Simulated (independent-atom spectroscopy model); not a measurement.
## X-ray reflectivity of GaP / Al₂O₃

Model calculation of the specular X-ray reflectivity by Parratt recursion with Névot-Croce roughness and Henke factors; no beam divergence or background; θ is the grazing angle of incidence, not 2θ. Photon energy 8047.8 eV; layers from the top.

```
layer  density (g/cm³)  thickness (nm)  roughness of its top (nm)
  GaP              3.8            32.6                       0.36
Al₂O₃             3.95       substrate                       0.55
```

(θ (°), log₁₀ R): (0.080, -0.01), (0.110, -0.01), (0.140, -0.01), (0.170, -0.02), (0.200, -0.03), (0.230, -0.04), (0.260, -0.09), (0.290, -0.44), (0.320, -1.14), (0.350, -1.40), (0.380, -1.40), (0.410, -1.79), (0.440, -2.03), (0.470, -1.94), (0.500, -2.08), (0.530, -2.41), (0.560, -2.48), (0.590, -2.41), (0.620, -2.54), (0.650, -2.82), (0.680, -2.88), (0.710, -2.80), (0.740, -2.88), (0.770, -3.12), (0.800, -3.23), (0.830, -3.14), (0.860, -3.16), (0.890, -3.36), (0.920, -3.53), (0.950, -3.46), (0.980, -3.42), (1.010, -3.56), (1.040, -3.76), (1.070, -3.76), (1.100, -3.68), (1.130, -3.75), (1.160, -3.94), (1.190, -4.03), (1.220, -3.94), (1.250, -3.94), (1.280, -4.09), (1.310, -4.24), (1.340, -4.20), (1.370, -4.15), (1.400, -4.23), (1.430, -4.41), (1.460, -4.44), (1.490, -4.37), (1.520, -4.39), (1.550, -4.53)

The reflectivity stays below one half from 0.29° on. Away from its ends the grid shows 9 minima deeper than 0.02 in log₁₀ R, and log₁₀ R is -4.5 at 1.55°.
